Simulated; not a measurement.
## SnPb3O4 and its competing phases

All numbers below come from an electronic-structure code, DFT PBE, scalar-relativistic, plane waves, PAW. Settings: cutoff 420 eV, Γ-centred meshes spaced at most about 0.3 Å⁻¹ (2π included), Gaussian smearing. No spin polarisation.

Energies over the elements count from the elements' standard structures at the same level (O₂ as a molecule), with no fitted energy shifts. The references include grey tin.

All energies are static (0 K, no zero-point motion). No dispersion correction is applied, so the spacing and binding between layers, chains or molecules are poorly described (SnPb3O4 P4mm). Spin–orbit coupling, which can matter for Pb, is left out.

The competitors are the elements and 15 reference phases of this chemical system (from databases or known types, among them Pb2O, Pb2O3, Pb3O4, PbO, PbO2, Sn2O, Sn3O, Sn3O4), relaxed at the same level; other known phases may be missing.

The candidate was reached from: Pb/Sn ordered on a cell of PbO.

```xyz
8
Lattice="4.0018 0.0000 0.0000 0.0000 4.0018 0.0000 0.0000 0.0000 10.9130" Properties=species:S:1:pos:R:3 pbc="T T T"
Sn    2.0009    2.0009    4.2827
Pb    0.0000    0.0000    1.2742
Pb    0.0000    0.0000    6.6081
Pb    2.0009    2.0009    9.7653
O     0.0000    2.0009    0.0386
O     0.0000    2.0009    5.3657
O     2.0009    0.0000    0.0386
O     2.0009    0.0000    5.3657
```

The lowest competing mixture at this composition:

| phase | space group | source | share of atoms | ΔE_f (eV/atom) |
| --- | --- | --- | --- | --- |
| Pb | - | element | 0.1250 | -0.0066 |
| SnPb2O4 | P4_2/mbc (No. 135) | Materials Project | 0.8750 | -1.355 |

The lowest database cell of Pb (-0.0066) lies slightly below the reference, hence the non-zero entry.

Q: What are the hull's energy here, the candidate's formation energy and its margin?

A: The hull lies at -1.186 eV/atom, the weighted sum of the last column. The candidate has -1.133 eV/atom, which is 53 meV/atom above it. The candidate matches no cell in the subsets of the Crystallography Open Database and the Materials Project at hand. It is metastable at best. Checks: phonons real on a 2×2×1 q mesh, imaginary between its points (to 32i cm⁻¹, which can come from the interpolation).
